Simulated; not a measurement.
Consider the following.

WN:
```cif
data_NW
_chemical_formula_sum 'N1 W1'
_space_group_name_H-M_alt 'P-6m2'
_space_group_IT_number 187
_space_group_name_Hall 'P -6 2'
_cell_length_a 2.84029
_cell_length_b 2.84029
_cell_length_c 2.87873
_cell_angle_alpha 90.000
_cell_angle_beta 90.000
_cell_angle_gamma 120.000
loop_
_atom_site_label
_atom_site_type_symbol
_atom_site_symmetry_multiplicity
_atom_site_Wyckoff_symbol
_atom_site_fract_x
_atom_site_fract_y
_atom_site_fract_z
_atom_site_occupancy
N1 N 1 a 0.00000 0.00000 0.00000 1
W1 W 1 d 0.33333 0.66667 0.50000 1
```

This is the PBEsol-relaxed structure.

Question: All from plane-wave PAW PBEsol, unless another level is named. Give the density of states at the Fermi level.

Answer: 0.50 states/eV per atom (mean over ±0.08 eV).

Question: Give the formation energy from the elements (no fitted shifts).

Answer: -0.28 eV/atom.

Question: Next, the gap with spin–orbit coupling?

Answer: none (metallic).

The workflow started from an entry of the Crystallography Open Database (COD), which files this formula under 2 space groups. Whether it is the stable phase at ambient conditions was not checked. Symmetry was held in the PBEsol relaxation; whether a distortion lowers the energy is not shown. The run is not spin-polarised. With an odd number of electrons in the cell and no spin polarisation, the count alone makes it a metal. The references are the lowest solids computed at this level, not always the standard phases (solids in place of the gases). Scalar-relativistic: spin–orbit coupling is off unless named, which matters more the heavier the elements.

Potentials: the later of the program's two PAW sets.
